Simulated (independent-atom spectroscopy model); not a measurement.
**BaPb₂IF₅: electron backscattering and penetration**

Material: BaPb₂IF₅, density 6.756 g/cm³ (from a DFT-relaxed cell). Monte Carlo simulation with 6000 electron tracks, free-atom Dirac elastic cross sections and the Joy-Luo stopping power; no straggling, secondaries or channelling.

Beam tilt 60° from the normal.

```tsv
beam (keV)	backscatter coefficient	mean exit energy / beam energy	depth holding 99 % of tracks (nm)	median deposition depth (nm)	radius holding 90 % of exits (nm)
3	0.55	0.76	78	17	44
5	0.57	0.77	160	37	92
20	0.60	0.82	1300	340	730
```

Run: 0.65 s of CPU time on 1 thread of Intel(R) Xeon(R) Processor @ 2.60GHz (shared host), peak memory 0.87 GiB.
